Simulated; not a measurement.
Ta$_{3}$N$_{5}$:
```
Ta3N5
1.0
    1.93642    -5.13014     0.00000
    1.93642     5.13014     0.00000
    0.00000     0.00000    10.29560
Ta N
6 10
Direct
  0.19678   0.80322   0.25000
  0.80322   0.19678   0.75000
  0.86666   0.13334   0.44004
  0.13334   0.86666   0.55996
  0.13334   0.86666   0.94004
  0.86666   0.13334   0.05996
  0.04698   0.95302   0.38124
  0.95302   0.04698   0.61876
  0.95302   0.04698   0.88124
  0.04698   0.95302   0.11876
  0.69206   0.30794   0.57407
  0.30794   0.69206   0.42593
  0.30794   0.69206   0.07407
  0.69206   0.30794   0.92593
  0.23699   0.76301   0.75000
  0.76301   0.23699   0.25000
```

Relaxed with r²SCAN.

Q: Give charges and volumes of the independent atoms from Bader basins, with the unnamed program at the r²SCAN level (PAW).

A: 

| atom | Bader charge (e) | Bader volume (Å³) |
|---|---|---|
| Ta1 | +2.73 | 10.1 |
| Ta3 | +2.69 | 10.0 |
| N7 | -1.56 | 15.8 |
| N11 | -1.66 | 13.3 |
| N15 | -1.68 | 14.0 |

Space group Cmcm. The first step of the workflow began from a Materials Project structure, measured or hypothetical; the Crystallography Open Database files this formula in space group No. 63, but the cells were not matched. Whether it is the stable phase at ambient conditions was not checked. Symmetry was held in the r²SCAN relaxation; its stability against distortions is not shown here. No spin polarisation was allowed. Scalar-relativistic: spin–orbit coupling is off unless named, which matters more the heavier the elements.

Potentials: the later of the program's two PAW sets.
